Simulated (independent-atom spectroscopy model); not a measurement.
AlTlSi₃O₈: electron backscattering and penetration

Material: AlTlSi₃O₈, density 3.797 g/cm³ (from a DFT-relaxed cell). Monte Carlo simulation with 6000 electron tracks, free-atom Dirac elastic cross sections and the Joy-Luo stopping power; no straggling, secondaries or channelling.

Input settings:

```yaml
task: "sem"
elements: ["Al", "Tl", "Si", "O"]
counts: [1, 1, 3, 8]
density: 3.797   # g/cm^3
beam_energy: [3, 7, 25]   # keV
tilt: 45   # deg
```

Beam tilt 45° from the normal.

```csv
beam (keV),backscatter coefficient,mean exit energy / beam energy,depth holding 99 % of tracks (nm),median deposition depth (nm),radius holding 90 % of exits (nm)
3,0.34,0.68,110,31,68
7,0.38,0.72,410,120,250
25,0.41,0.73,3300,930,2000
```

Run: 0.91 s of CPU time on 1 thread of Intel(R) Xeon(R) Processor @ 2.60GHz (shared host), peak memory 0.87 GiB.
